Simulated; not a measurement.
Starting cell, Sn (beta-Sn type, space group I4_1/amd):

```
CELL_PARAMETERS angstrom
     -2.91651     2.91651     1.57919
      2.91651    -2.91651     1.57919
      2.91651     2.91651    -1.57919
ATOMIC_POSITIONS crystal
  Sn 0.75000 0.25000 0.50000
  Sn 0.00000 0.00000 0.00000
```

Scan: atom 1 (Sn, nearest neighbour Sn at 3.022 Å; its periodic images, 3.16 Å or more away, move with it) is displaced along Cartesian z, direction (0.000, 0.000, 1.000) in Cartesian axes, by s. The other atoms stay.

The numbers are results of PBEsol (plane waves to 420 eV, PAW, scalar-relativistic), not measurements. k mesh 13×13×13 (Γ-centred), Fermi-Dirac smearing 0.05 eV. The energy includes the smearing's −TS. With partly filled bands, energies and forces of such displacements shift with the k mesh and the smearing. F∥ is the force on the atom along that direction. Sn was relaxed with its symmetry unable to fall. The zero of ΔE is the undisplaced structure.

| s (Å) | ΔE (eV/cell) | F∥ (eV/Å) |
|---|---|---|
| -0.600 | 0.0464 | ___ |
| -0.480 | ___ | ___ |
| -0.360 | 0.0233 | 0.111 |
| -0.240 | 0.0111 | 0.088 |
| -0.120 | ___ | 0.047 |
| 0.000 | 0.0000 | 0.000 |
| 0.120 | ___ | -0.047 |
| 0.240 | 0.0111 | -0.088 |
| 0.360 | 0.0233 | -0.111 |
| 0.480 | ___ | ___ |
| 0.600 | 0.0464 | ___ |

Task: Some entries are withheld; supply them.

Result: 
- -0.600, F∥ (eV/Å): 0.068
- -0.480, ΔE (eV/cell): 0.0363
- -0.480, F∥ (eV/Å): 0.099
- -0.120, ΔE (eV/cell): 0.0028
- 0.120, ΔE (eV/cell): 0.0028
- 0.480, ΔE (eV/cell): 0.0363
- 0.480, F∥ (eV/Å): -0.099
- 0.600, F∥ (eV/Å): -0.068

(For displaced atoms, the force is minus the slope of the energy, and its curvature is a force constant, which sets phonon frequencies.)
